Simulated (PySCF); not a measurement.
A molecule or molecular ion has these computed properties:

| Item | Result |
|---|---|
| highest occupied level (PBE/def2-TZVP, PySCF; gas phase, geometry B3LYP-D3(BJ)/def2-SVP) | -12.17 eV |
| highest occupied level (ωB97X/def2-TZVP, PySCF; gas phase, geometry PBE0-D3(BJ)/def2-SVP) | -15.71 eV |
| orbital gap (PBE/def2-TZVP, PySCF; gas phase, geometry B3LYP-D3(BJ)/def2-SVP) | 1.09 eV |
| mean static polarisability (ωB97X/def2-TZVP, PySCF; gas phase, geometry PBE0-D3(BJ)/def2-SVP) | 58.9 bohr³ |
| orbital gap (ωB97X/def2-TZVP, PySCF; gas phase, geometry PBE0-D3(BJ)/def2-SVP) | 7.72 eV |
| mean static polarisability (PBE/def2-TZVP, PySCF; gas phase, geometry B3LYP-D3(BJ)/def2-SVP) | 63.9 bohr³ |

**Question.** To which candidate do these values belong?
A) C2Cl3⁺ (singlet cation, SMILES Cl[C+]=C(Cl)Cl)
B) C2H6ClNSe (SMILES CN(C)[Se]Cl)
C) CH3F3Si (SMILES F[SiH2]C(F)F)
D) CH2Cl3FSi (SMILES FC[Si](Cl)(Cl)Cl)

**Answer.** A, C2Cl3⁺ (singlet cation, SMILES Cl[C+]=C(Cl)Cl). Its positive charge pulls the occupied levels far down. The others are neutral and differ: CH2Cl3FSi (SMILES FC[Si](Cl)(Cl)Cl) has orbital gap 6.32 eV (PBE/def2-TZVP, PySCF) and highest occupied level -7.66 eV (PBE/def2-TZVP, PySCF); CH3F3Si (SMILES F[SiH2]C(F)F) has orbital gap 5.90 eV (PBE/def2-TZVP, PySCF; gas phase, geometry PBE-D3(BJ)/def2-SVP) and highest occupied level -7.33 eV (PBE/def2-TZVP, PySCF; gas phase, geometry PBE-D3(BJ)/def2-SVP); C2H6ClNSe (SMILES CN(C)[Se]Cl) has orbital gap 2.61 eV (PBE/def2-TZVP, PySCF) and highest occupied level -5.39 eV (PBE/def2-TZVP, PySCF).
